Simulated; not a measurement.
The relaxed structure here is a generated cell of Pb: the first start was made by placing the elements on the sites of a structure type, and the end was not matched to a known phase here, so it may be hypothetical. Known forms of Pb include space group No. 225.

One stationary structure of Pb. Space group I4/mmm (No. 139). Level of theory: r2SCAN (plane waves to 500 eV, PAW, scalar-relativistic).

Space group I4/mmm (No. 139); a = b = 3.570 Å, c = 4.889 Å, α = β = γ = 90.00°

```tsv
atom	site	symmetry	x	y	z
Pb	2a	4/mmm	0.0000	0.0000	0.0000
```
(The calculation used a cell of 1 atom; values per cell refer to that cell.)

```yaml
volume_per_atom: 31.15 Å³
density: 11.04 g/cm³
band_gap: no gap (metallic)
Density of states at the Fermi level: about 0.66 states/eV/atom (0.05 eV Fermi–Dirac broadening, 18×18×18 k-mesh)
shortest_distances: Pb–Pb 3.51 Å
k-mesh: 18×18×18
```

No spin polarisation in the result.

The run could not lose the symmetry of its start, so the end can be a saddle point.

It was reached from a disturbed copy of a P6/mmm (No. 191) cell (AFLOW prototype A_hP1_191_a (A_f, as in Sn)), against which it lies -0.05 eV/atom.
